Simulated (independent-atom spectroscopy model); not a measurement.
**X-ray reflectivity of SiO₂ / TiSi₂ / V / AlN / GaN**

Simulated: specular X-ray reflectivity by Parratt recursion with Névot-Croce roughness and Henke factors; no beam divergence or background; θ is the grazing angle of incidence, not 2θ. Photon energy 8047.8 eV; layers from the top.

```
layer  density (g/cm³)  thickness (nm)  roughness of its top (nm)
 SiO₂             1.93            6.82                       0.42
TiSi₂              3.7            12.3                       0.88
    V             5.89            14.1                       0.73
  AlN             3.05            6.31                       0.77
  GaN             6.15       substrate                       0.51
```

```
θ (°)  log₁₀ R
 0.07    -0.01
 0.09    -0.01
 0.11    -0.01
 0.13    -0.01
 0.15    -0.01
 0.17    -0.02
 0.19    -0.02
 0.21    -0.03
 0.23    -0.05
 0.25    -0.07
 0.27    -0.12
 0.29    -0.26
 0.31    -0.75
 0.33    -0.75
 0.35    -0.70
 0.37    -0.79
 0.39    -1.04
 0.41    -1.40
 0.43    -1.77
 0.45    -2.37
 0.47    -2.90
 0.49    -1.96
 0.51    -1.65
 0.53    -1.63
 0.55    -1.83
 0.57    -2.34
 0.59    -3.75
 0.61    -3.17
 0.63    -2.76
 0.65    -2.84
 0.67    -3.11
 0.69    -2.97
 0.71    -2.71
 0.73    -2.65
 0.75    -2.79
 0.77    -3.05
 0.79    -3.18
 0.81    -3.09
 0.83    -3.09
 0.85    -3.30
 0.87    -3.72
 0.89    -3.63
 0.91    -3.27
 0.93    -3.15
 0.95    -3.25
 0.97    -3.64
 0.99    -4.37
 1.01    -4.04
 1.03    -3.66
 1.05    -3.64
```

The reflectivity stays below one half from 0.31° on. Away from its ends the grid shows 7 minima deeper than 0.02 in log₁₀ R, and log₁₀ R is -3.6 at 1.05°.
